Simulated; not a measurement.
A distorted cell of hypothetical Ag$_{2}$S (anti-fluorite):

```yaml
crystal:
  lattice:
    - [0.00000, 3.08501, 3.08501]
    - [3.08501, 0.00000, 3.08501]
    - [3.08501, 3.08501, 0.00000]
  atoms:
    - { symbol: S, position: [0.00000, 0.00000, 0.00000] }
    - { symbol: Ag, position: [0.25000, 0.25000, 0.25000] }
    - { symbol: Ag, position: [0.75000, 0.75000, 0.75000] }
```

All values below come from PBEsol (plane waves to 420 eV, PAW, scalar-relativistic). k mesh 14×14×14 (Γ-centred), Fermi-Dirac smearing 0.05 eV. Energies are smeared free energies. Stress and pressure are positive under compression. Ag2S was placed on the fluorite prototype; in this space group it isn't among the measured cells at hand, so it is a hypothetical phase, unless it forms under other conditions; the measured ambient cells at hand have space group No. 14. Ag2S was relaxed with its symmetry unable to fall. At this level the bands of Ag2S touch or barely overlap.

Give the stress tensor in GPa and the pressure.


```
   -2.9      0.0      0.0
    0.0     -2.9      0.0
    0.0      0.0     -2.9
```
The pressure, a third of the trace, is -2.9 GPa.

It is the relaxed cell scaled evenly to V/V₀ = 1.040, atoms relaxed where free. What is its energy relative to the relaxed cell?

7 meV/atom.

(Under strain, the slope of the energy per volume gives the stress and its curvature an elastic modulus.)
